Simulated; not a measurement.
Total density of states per atom from PBEsol in a plane-wave PAW code, in 0.25 eV bins, energy from the Fermi level:

(E (eV), states/eV/atom): (-7.55, 0.00); (-7.30, 0.01); (-7.05, 0.03); (-6.80, 0.05); (-6.55, 0.06); (-6.30, 0.08); (-6.05, 0.09); (-5.80, 0.12); (-5.55, 0.23); (-5.30, 0.64); (-5.05, 1.00); (-4.80, 1.12); (-4.55, 1.35); (-4.30, 1.43); (-4.05, 1.39); (-3.80, 0.88); (-3.55, 0.84); (-3.30, 1.65); (-3.05, 2.04); (-2.80, 1.28); (-2.55, 0.98); (-2.30, 0.86); (-2.05, 1.22); (-1.80, 2.12); (-1.55, 1.37); (-1.30, 0.71); (-1.05, 0.58); (-0.80, 0.52); (-0.55, 0.50); (-0.30, 0.51); (-0.05, 0.57); (0.20, 0.82); (0.45, 0.95); (0.70, 1.04); (0.95, 1.19); (1.20, 1.30); (1.45, 1.27); (1.70, 1.56); (1.95, 1.41); (2.20, 1.58); (2.45, 2.31); (2.70, 1.13); (2.95, 0.86); (3.20, 0.74); (3.45, 0.67); (3.70, 0.62); (3.95, 0.59); (4.20, 0.45); (4.45, 0.34); (4.70, 0.29)

**Question.** Pick the material that matches.
A. Ag, dhcp (α-La type)
B. Mo, bcc (W type)
C. Na, bcc (W type)
D. Tc, hcp (Mg type)

**Answer.** B, Mo, bcc (W type). Within 0.5 eV of the Fermi level: Mo 4d 89 %, Mo 5s 5 %. Projections are on Löwdin-orthogonalised atomic valence shells; empty p or d shells of many metals are not among them.

Space group Im-3m (bcc (W type)). Symmetry was held in the PBEsol relaxation. The run is not spin-polarised. Spin–orbit coupling is left out wherever it is not named.

Potentials: the earlier of the program's two PAW sets. The files were generated under PBE; for other functionals the program regenerates the frozen cores, and for LDA and PBEsol the local potential too.
